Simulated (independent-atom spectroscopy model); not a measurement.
# Data sheet for HgPt from an independent-atom model

Density 19.462 g/cm³ (from a cell in the Crystallography Open Database); formula mass 396 g/mol; mass fractions Hg 50.7 %, Pt 49.3 %.

**X-ray optical constants.** Computed refractive index n = 1 − δ + iβ (Henke tables, independent atoms, no near-edge structure). The attenuation length counts photoabsorption alone, and no critical angle is given where β exceeds 0.3 δ.

| hν (eV) | δ | β | attenuation length (μm) | critical angle (°) |
| --- | --- | --- | --- | --- |
| 1253.6 | 1.376e-03 | 4.929e-04 | 0.160 | – |
| 4910 | 1.270e-04 | 2.780e-05 | 0.723 | 0.913 |
| 8047.8 | 4.727e-05 | 4.825e-06 | 2.54 | 0.557 |
| 9050 | 3.705e-05 | 3.170e-06 | 3.44 | 0.493 |
| 9251.7 | 3.537e-05 | 2.930e-06 | 3.64 | 0.482 |
| 17479.3 | 1.031e-05 | 1.176e-06 | 4.80 | 0.260 |

The total electron density is 4.68 per Å³.

**Photoelectron survey.** Simulated without chemical shifts from Dirac-Slater cross sections, dipole angular factors and TPP-2M paths; analyser transmission is flat. The TPP-2M gap parameter is set to 0, which shortens the paths if the solid is an insulator. At this photon energy non-dipole terms are ignored and TPP-2M is extrapolated. Listed are full shells bound by more than 14 eV, with kinetic energy above 150 eV and area above 1 % of the strongest (a doublet is listed only if both partners pass the cuts on binding and kinetic energy, and then whole if its stronger partner passes 1 %); Auger lines and the 2s levels of N, O and F are left out, and shallow levels are bands in real solids.

Conditions: photon energy 2984.3 eV, 90° between source and analyser.

```
binding energy (eV)  assignment  relative intensity
               51.7    Pt 5p3/2                 5.2
               64.5    Hg 5p3/2                 6.0
               65.3    Pt 5p1/2                 2.6
               71.2    Pt 4f7/2                12.0
               74.5    Pt 4f5/2                 9.6
               83.1    Hg 5p1/2                 2.9
               99.9    Hg 4f7/2                15.2
              101.7       Pt 5s                 2.5
              104.0    Hg 4f5/2                12.1
              127.0       Hg 5s                 2.8
              314.6    Pt 4d5/2                38.1
              331.6    Pt 4d3/2                27.4
              358.8    Hg 4d5/2                42.0
              378.2    Hg 4d3/2                30.1
              519.4    Pt 4p3/2                27.1
              576.6    Hg 4p3/2                28.5
              609.1    Pt 4p1/2                12.2
              680.2    Hg 4p1/2                12.5
              725.4       Pt 4s                 9.9
              802.2       Hg 4s                10.0
             2122.0    Pt 3d5/2               100.0
             2202.0    Pt 3d3/2                65.0
             2295.0    Hg 3d5/2                93.6
             2385.0    Hg 3d3/2                58.7
```

**Core-loss edges.** Calculated core-loss signals from Born partial cross sections, each subshell integrated from its own tabulated edge; fine structure, white lines and giant resonances are missing. Listed are K, p, d and f edges from 35 to 3200 eV; where a pair is split by more than 0.35 of the window only the lower edge is given, and overlap of windows is ignored.

Conditions: 80 keV beam, collection semi-angle 20 mrad, window 100 eV.

| edge (eV) | assignment | relative intensity | cross section (b) |
| --- | --- | --- | --- |
| 52 | Pt O2,3 | 100.0 | 155000 |
| 64 | Hg O2,3 | 68.3 | 106000 |
| 71 | Pt N6,7 | 35.4 | 55000 |
| 100 | Hg N6,7 | 21.5 | 33400 |
| 315 | Pt N4,5 | 2.5 | 3860 |
| 359 | Hg N4,5 | 2.1 | 3270 |
| 519 | Pt N3 | 0.74 | 1150 |
| 577 | Hg N3 | 0.61 | 944 |
| 2122 | Pt M5 | 0.098 | 152 |
| 2295 | Hg M5 | 0.078 | 121 |

**X-ray fluorescence.** Calculated with the Sherman equation for a thick sample under monochromatic light: primary fluorescence only, ideal detector. Only a fixed set of main lines is modelled (Kα, Kβ; from Sc Lℓ, Lη, Lα, Lβ1-4,6,15, Lγ1-3; from Gd Mα and Mβ, which are rough), and Siegbahn partners within 80 eV are merged at their weighted mean. Lines under 1 keV or 0.3 % are left out.

Conditions: 59.54 keV photons, incidence 45°, take-off 45° from the surface.

```tsv
energy (keV)	assignment	relative intensity	depth (μm)
2.050	Pt Mα1,2	1.6	0.34
2.127	Pt Mβ	0.80	0.34
2.195	Hg Mα1,2	1.3	0.23
2.281	Hg Mβ	0.72	0.22
8.266	Pt Lℓ	2.8	1.9
8.722	Hg Lℓ	4.1	2.1
9.362	Pt Lα2	7.7	2.5
9.443	Pt Lα1	69.4	2.6
9.899	Hg Lα2	11.1	2.9
9.975	Pt Lη	1.3	3.0
9.989	Hg Lα1	100.0	3.0
10.647	Hg Lη	1.9	3.5
10.840	Pt Lβ6	1.3	3.6
10.854	Pt Lβ4	13.1	3.6
11.071	Pt Lβ1	62.5	3.8
11.235	Pt Lβ3	16.8	3.9
11.248	Pt Lβ2,15	21.8	3.9
11.481	Hg Lβ6	2.0	4.1
11.561	Hg Lβ4	17.6	4.2
11.824	Hg Lβ1	53.9	2.7
11.923	Hg Lβ2,15	19.4	2.7
11.992	Hg Lβ3	13.2	2.8
12.942	Pt Lγ1	7.6	2.4
13.273	Pt Lγ2	2.3	2.5
13.361	Pt Lγ3	2.5	2.2
13.830	Hg Lγ1	9.5	2.4
14.158	Hg Lγ2	2.5	2.3
14.262	Hg Lγ3	2.7	2.1
```

The depth is the 1/e sampling depth of each line in this geometry.
